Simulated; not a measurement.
Input:

Sb$_{2}$Te$_{3}$:
```cif
data_Sb6Te9
_chemical_formula_sum 'Sb6 Te9'
_space_group_name_H-M_alt 'R-3m :H'
_space_group_IT_number 166
_space_group_name_Hall '-R 3 2"'
_cell_length_a 4.33761
_cell_length_b 4.33761
_cell_length_c 31.39992
_cell_angle_alpha 90.000
_cell_angle_beta 90.000
_cell_angle_gamma 120.000
loop_
_atom_site_label
_atom_site_type_symbol
_atom_site_symmetry_multiplicity
_atom_site_Wyckoff_symbol
_atom_site_fract_x
_atom_site_fract_y
_atom_site_fract_z
_atom_site_occupancy
Sb1 Sb 6 c 0.00000 0.00000 0.39671 1
Te1 Te 6 c 0.00000 0.00000 0.21571 1
Te2 Te 3 a 0.00000 0.00000 0.00000 1
```
(The calculation used a cell of 5 atoms; values per cell refer to that cell.)

This is the PBE-relaxed structure.

Task: All from DFT-PBE with PAW potentials, unless another level is named. Predict the band gap.

Result: 0.19 eV (direct).

Task: Next, the formation energy from the elements (no fitted shifts)?

Result: -0.13 eV/atom.

Task: Give the valence-band maximum.

Result: at Γ.

The PBE relaxation kept the symmetry of its start. A crystal of weakly bound layers computed without a dispersion correction: the cell and the soft elastic constants depend strongly on that. The references are the lowest solids computed at this level, not always the standard phases. Scalar-relativistic: spin–orbit coupling is off unless named, which matters more the heavier the elements.

Potentials: the earlier of the program's two PAW sets.
